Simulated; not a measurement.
Input file for the program:

Input:
```yaml
crystal:
  lattice:
    - [1.4615225653, 0.8438104465, 4.7249157329]
    - [-1.4615225653, 0.8438104465, 4.7249157329]
    - [0.0, -1.687620893, 4.7249157329]
  atoms:
    - { symbol: Ni, position: [0.0, 0.0, 0.0], spin: 1.26 }
    - { symbol: O, position: [0.75, 0.75, 0.75], spin: 0.0 }
    - { symbol: Ni, position: [0.5, 0.5, 0.5], spin: -1.26 }
    - { symbol: O, position: [0.25, 0.25, 0.25], spin: 0.0 }
kpoints:
  mp_grid: { grid: [11, 11, 11] }
hamiltonian:
  xc: pbesol
  pseudopotentials: { kind: paw }
magnetization: { spin_polarized: true }
scf:
  occupations: { method: gaussian, width: 0.02 }
phonons:
  method: dfpt
  response_accuracy: low
  eigenvectors: true
  rigid_motions: translations
  dielectric: true
```

Output (shortened):

```
Pseudopotential: Ni, paw, valence charge 18
Pseudopotential: O, paw, valence charge 6
Functional definition: PBEsol
a single point of the input's cell can leave the moments in the input for a lower state (scf.lower_state_search) …
Crystal: 4 atoms, lattice volume = 34.962 Å³
Basis set: ecut = 420 eV, 675 PW (Γ), exchange–correlation on 72×72×72 points (8 copies of the dense FFT grid, shifted against one another)
Bands: 31, of which v1, the nominal top of the filled ones, is band 24 counted from 1 (23 counted from 0)
Symmetry: 12 space group operations
Space group: R-3m (ITA 166), of the structure as read, at distance tolerance 3.3e-5 Å
k-points: 146 of 1331
Starting moments: Σ|m| = 2.52 μB on 2 of 4 sites
Starting magnetic order: antiferromagnet; a translation exchanges its spin sublattices: spin-degenerate at every k-point
SCF 1 converged in 11 iterations: F = -12729.079749 eV  dr2 = 8.42e-11
a single point of the input's cell can leave the moments in the input for a lower state (scf.lower_state_search) …
Crystal: 4 atoms, lattice volume = 34.962 Å³
k-points: 366 of 1331 (irreducible under 2 space group operations, time reversal used)
Stability of the state it starts from, as read at its close in the collinear treatment …
Starting moments: Σ|m| = 2.52 μB on 2 of 4 sites; this step starts from the density that it was given
spin-down is spin-up translated by (0.5, 0.5, 0.5) …
iter 1 solved again at ethr=1.20e-8 eV; its pass at ethr=3.10e-3 eV (dr2=5.74e-6 eV) is discarded
SCF iter   1: F=—  HF=-12729.079749 eV  |F-HF|=—  |Δ(HF+E_count)|=         —  Δρ=3.95e-7 (↑3.95e-7 ↓3.95e-7)  dr2=1.36e-10  dr2_m=6.60e-12  M=0.000 μB ∫|m|=2.860 μB  β_m=0.65  ethr=1.20e-8  ⟨swp⟩=3.2  Hψ=75925  notcnv=0
preconditioner: auto → none
SCF iter   2: F=—  HF=-12729.079749 eV  |F-HF|=—  |Δ(HF+E_count)|=   5.52e-7  Δρ=6.49e-7 (↑6.49e-7 ↓6.49e-7)  dr2=4.25e-10  dr2_m=1.83e-12  M=0.000 μB ∫|m|=2.860 μB  β_m=0.30  ethr=1.00e-12  ⟨swp⟩=3.0  Hψ=28725  notcnv=0
SCF iter   3: F=-12729.079749 eV  HF=-12729.079749 eV  |F-HF|=3.64e-12  |Δ(HF+E_count)|=  1.06e-10  Δρ=1.21e-7 (↑1.21e-7 ↓1.21e-7)  dr2=8.84e-12  dr2_m=1.49e-12  M=0.000 μB ∫|m|=2.860 μB  ethr=1.00e-12  ⟨swp⟩=4.3  Hψ=54067  notcnv=0
SCF 2 converged in 3 iterations: F = -12729.079749 eV  dr2 = 8.84e-12
NSCF: frozen V_eff on 10 k-points
spin-down is spin-up translated by (0.5, 0.5, 0.5) …
DFPT response loops at Γ: preconditioner auto → Resta (q_TF=auto, 2.876 Å⁻¹)  ε∞=8.8 (no band partly filled) …
── the response to a field inside a basis, on 12×12×12 k-points: an SCF that follows is theirs, and a resumed run solves both again ──
Crystal: 4 atoms, lattice volume = 34.962 Å³
Bands: 25, of which v1, the nominal top of the filled ones, is band 24 counted from 1 (23 counted from 0)
k-points: 182 of 1728
spin-down is spin-up translated by (0.5, 0.5, 0.5) …
SCF iter   1: F=—  HF=-12729.073793 eV  |F-HF|=—  |Δ(HF+E_count)|=         —  Δρ=3.44e-4 (↑3.44e-4 ↓3.44e-4)  dr2=3.32e-5  dr2_m=1.76e-6  M=0.000 μB ∫|m|=2.861 μB  β_m=0.30  ethr=1.00e-1
preconditioner: auto → none
SCF iter   2: F=—  HF=-12729.073781 eV  |F-HF|=—  |Δ(HF+E_count)|=   1.16e-5  Δρ=3.22e-4 (↑3.22e-4 ↓3.22e-4)  dr2=6.25e-5  dr2_m=1.11e-6  M=0.000 μB ∫|m|=2.860 μB  β_m=0.54  ethr=6.92e-8
SCF iter   3: F=—  HF=-12729.073794 eV  |F-HF|=—  |Δ(HF+E_count)|=   1.31e-5  Δρ=3.22e-4 (↑3.22e-4 ↓3.22e-4)  dr2=7.91e-5  dr2_m=7.80e-6  M=0.000 μB ∫|m|=2.862 μB  β_m=0.47  ethr=6.92e-8
SCF iter   4: F=—  HF=-12729.073777 eV  |F-HF|=—  |Δ(HF+E_count)|=   1.74e-5  Δρ=3.10e-5 (↑3.10e-5 ↓3.10e-5)  dr2=2.45e-7  dr2_m=1.98e-7  M=0.000 μB ∫|m|=2.861 μB  β_m=0.61  ethr=6.92e-8
SCF iter   5: F=—  HF=-12729.073777 eV  |F-HF|=—  |Δ(HF+E_count)|=   1.05e-7  Δρ=1.92e-5 (↑1.92e-5 ↓1.92e-5)  dr2=1.33e-7  dr2_m=7.55e-8  M=0.000 μB ∫|m|=2.861 μB  β_m=0.60  ethr=5.11e-10
SCF iter   6: F=-12729.073777 eV  HF=-12729.073777 eV  |F-HF|=7.67e-9  |Δ(HF+E_count)|=   2.08e-8  Δρ=6.11e-6 (↑6.11e-6 ↓6.11e-6)  dr2=1.08e-8  dr2_m=7.06e-9  M=0.000 μB ∫|m|=2.861 μB  ethr=2.78e-10
SCF 1 converged in 6 iterations: F = -12729.073777 eV  dr2 = 1.08e-8
DFPT response loops at Γ: preconditioner auto → Resta (q_TF=auto, 2.876 Å⁻¹)  ε∞=8.9 (no band partly filled) …
SCF converged after 3 iterations
Magnetization: 0.0000 μB (24.0000 up, 24.0000 down)
Absolute magnetization: 2.8592 μB (∫|ρ↑−ρ↓|, with the PAW one-centre terms)
Spin contamination: 1.3940 ħ² per cell (⟨S²⟩ above its minimum at these occupations)
Per-site moments (μB) at R_I (Å): [(1.2889186383606799, 0.849726578406496), (8.772553965050317e-16, 0.849726578406496), (-1.2889186383606803, 0.8497265784064963), (-9.42533418312577e-16, 0.8497265784064963)]
Free energy (F): -12729.079749 eV
Harris-Foulkes:  -12729.079749 eV  (|F-HF|=3.64e-12)
Internal energy: -12729.079749 eV  (E = F + TS)
E sigma→0 (E₀):  -12729.079749 eV
Fermi energy:    15.086446 eV
--- Per-component energies (eV) ---
  E_band       = -619.713835
  E_kinetic    = 906.394097
  E_local      = -7854.995874  (includes V_loc(G=0)·N_el)
  E_nonlocal   = 1387.656314
  E_hartree    = 3236.558958
  E_xc         = -310.337490
  E_vxc        = -400.057823  (∫ρ·V_xc dr)
  E_paw        = -3503.044549  (= ΣΔE_a)
  E_vpaw       = -1131.834583  (= ΣTr[D̂ρ^β])
  E_aug_tail   = 0.005932  (compensation charges beyond the density's cutoff)
  E_ewald      = -6591.782290
  E_core_change = 0.465154  (= ΣΔE_core)
  E_smearing   =  0.000000  (= −TS)
  E_closure    = 0.000000  (closes the sum)
  Σ components = -12729.079749   (vs F -12729.079749, Δ=0.00e0)
  [band-id]    e_kinetic+e_local+e_nonlocal+2·e_hartree+e_vxc+e_vpaw+e_augmentation_tail = -619.714022   (vs E_band -619.713835, Δ=-1.87e-4)
--- Band table (eV; the first three rows and the last of 732) ---
  k-point 0 ↑: bands = ["-88.7616", "-87.1075", "-49.3117", "-49.2908", "-49.2908", "-47.6987", "-47.6791", "-47.6791", "-5.4782", "-3.8938", "6.5893", "9.3045", "9.3045", "12.0550", "12.0550", "12.1384", "12.7358", "12.7358", "12.8595", "13.0668", "13.0668", …
  k-point 1 ↑: bands = ["-88.7614", "-87.1073", "-49.3114", "-49.2930", "-49.2914", "-47.6984", "-47.6815", "-47.6797", "-5.3838", "-3.8818", "6.7417", "9.2532", "9.3308", "11.1550", "11.6799", "11.7207", "12.7903", "13.0115", "13.0625", "13.1659", "13.5529", …
  k-point 2 ↑: bands = ["-88.7609", "-87.1068", "-49.3105", "-49.2988", "-49.2928", "-47.6976", "-47.6879", "-47.6813", "-5.1199", "-3.8478", "7.1577", "9.0772", "9.3987", "9.8556", "11.0654", "11.1346", "12.7562", "13.1767", "13.3026", "13.4969", "13.8312", …
  k-point 365 ↓: bands = ["-88.7614", "-87.1073", "-49.3112", "-49.2930", "-49.2914", "-47.6987", "-47.6815", "-47.6797", "-4.7391", "-4.6651", "8.5790", "8.7670", "9.8354", "10.0644", "10.4317", "10.5829", "12.8115", "12.9468", "13.3863", "13.7886", …
--- Phonons (Γ-DFPT): 6 representative perturbations + reference, on 366 of 1331 k-points (Σ response iterations 18) ---
  ASR residual: 1.671e-4 → 0.000e0 eV/Å²; symmetrization residual: 2.566e-5 eV/Å²
  ASR residual per site (eV/Å²): 1.17e-4 1.67e-4 9.95e-5 1.67e-4
  Γ frequencies (cm⁻¹): 0.00 0.00 0.00 191.04 191.04 273.19 273.19 277.18 322.47 372.96 372.96 431.70
  ε∞ (high-frequency dielectric tensor):
       22.138296     0.000000     0.000000
        0.000000    22.138296     0.000000
        0.000000     0.000000    22.794235
  ε⁰ (static dielectric tensor: ions relaxed, cell fixed):
       29.787914     0.000000     0.000000
        0.000000    29.787914     0.000000
        0.000000     0.000000    37.150850
  ε⁰ − ε∞ (ionic part):
        7.649618     0.000000     0.000000
        0.000000     7.649618     0.000000
        0.000000     0.000000    14.356615
  softest optical mode at Γ: 191.04 cm⁻¹; the repairs (sum rule, projections) moved no ω² at Γ by more than (2.84 cm⁻¹)²
  Born effective charges Z* (e; rows j = field, columns β = displacement):
    site 0:
         2.18003    0.00000    0.00000
         0.00000    2.18003    0.00000
         0.00000    0.00000    2.58220
    site 1:
        -2.18003    0.00000    0.00000
         0.00000   -2.18003    0.00000
         0.00000    0.00000   -2.58220
    site 2:
         2.18003    0.00000    0.00000
         0.00000    2.18003    0.00000
         0.00000    0.00000    2.58219
    site 3:
        -2.18003    0.00000    0.00000
         0.00000   -2.18003    0.00000
         0.00000    0.00000   -2.58220
  Z* charge neutrality: 2.528e-3 e pre-enforcement
  solved inside a basis spanned on kpoints, on 12×12×12 k-points, its susceptibility summed on 16×16×16 …
  optical modes at Γ without the LO–TO term, one row a degenerate level:
      ω (cm⁻¹)  modes    IR ((D/Å)²/amu)
        191.04      2             0.0000
        273.19      2             0.0000
        277.18      1             0.0000
        322.47      1            24.4717
        372.96      2            34.8852
        431.70      1             0.0000
  optical modes at Γ + LO–TO along q̂ = [1.0000, 0.0000, 0.0000]:
      ω (cm⁻¹)  modes    IR ((D/Å)²/amu)
        191.04      1             0.0000
        191.04      1             0.0000
        273.19      2             0.0000
        277.18      1             0.0000
        322.47      1            24.4717
        372.96      1            17.4426
        431.70      1             0.0000
        432.63      1            17.4426
  optical modes at Γ + LO–TO along q̂ = [0.0000, 1.0000, 0.0000]:
      ω (cm⁻¹)  modes    IR ((D/Å)²/amu)
        191.04      1             0.0000
        191.04      1             0.0000
        273.19      2             0.0000
        277.18      1             0.0000
        322.47      1            24.4717
        372.96      1            17.4426
        431.70      1             0.0000
        432.63      1            17.4426
  optical modes at Γ + LO–TO along q̂ = [0.0000, 0.0000, 1.0000]:
      ω (cm⁻¹)  modes    IR ((D/Å)²/amu)
        191.04      2             0.0000
        273.19      2             0.0000
        277.18      1             0.0000
        372.96      2            34.8852
        411.68      1            24.4717
        431.70      1             0.0000
```

Cost: roughly 15 core-minutes on shared cores.

The cell lies within 0.08 Å of space group Fm-3m (rock salt), so the lower symmetry may be a remainder of the relaxation or due to the spin order. The PBEsol relaxation kept the symmetry of its start, as lowered by the spin order. The final state is antiferromagnetic, chosen from 5 collinear starts compared on coarse meshes (ties went to the first, and starts can fall back to one state), not a proven ground state. Textbook magnetic order: antiferromagnetic. No Hubbard U is applied. Point labels and valley counts follow the cell and symmetry of the run, lower than the named group.

Potentials: the later of the program's two PAW sets.

The program is a plane-wave DFT code.
